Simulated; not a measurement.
## HfPt: energy along a strain

HfPt, Pm-3m, a = 3.230 Å (as given, not relaxed at this level: 21.1 GPa). The structure is a COD entry; whether it is the stable form wasn't checked. The program: PBE, PAW, 420 eV, Γ-centred 14×14×14 mesh on 2 atoms, Gaussian smearing 0.15 eV; no spin polarisation. Cell vectors (Å): 3.230 0.000 0.000; 0.000 3.230 0.000; 0.000 0.000 3.230. The cell is strained by x per cent times the pattern (0 0 0 0 1 0) in the order xx yy zz yz xz xy (engineering shears), with fractional coordinates held. y is the free energy over the start, V0 = 16.849 Å³/atom. Symmetry makes y even in x.

| x (%) | y (meV/atom) |
| --- | --- |
| -6.00 | ? |
| -3.00 | 4.00 |
| 0.00 | 0.00 |
| 0.75 | 0.25 |
| 1.50 | 1.00 |
| 2.25 | 2.25 |
| 3.75 | 6.24 |
| 4.50 | 8.98 |
| 5.25 | 12.22 |

**Question.** Fit y = c2 x² + c4 x⁴ to the other rows, get the stiffness along the pattern, and predict the missing energy.

**Answer.** Least squares on the rows shown. y = 0.44442 x² − 4.0709×10⁻⁵ x⁴. The clamped-ion stiffness p·C·p = 2 × 4.444 eV × 160.2 / 16.849 Å³ = 85 GPa, which is C55 in these axes (C44 of the cubic crystal) (second derivative at the start, which stands under stress). At x = -6.00 the fit asked for gives 15.95 meV/atom. The run gave 15.96 meV/atom, so the fit is 0.01 meV/atom too low, a small miss on the scale of the series.

Spin–orbit coupling is left out, which can shift energies with elements as heavy as these.

Timing: 9 of the runs behind this (PBE single point; inputs of 2 atoms) needed 3.2 to 12 s of wall time each (median 9.9 s), on one thread (processor not recorded). The program was a development build.
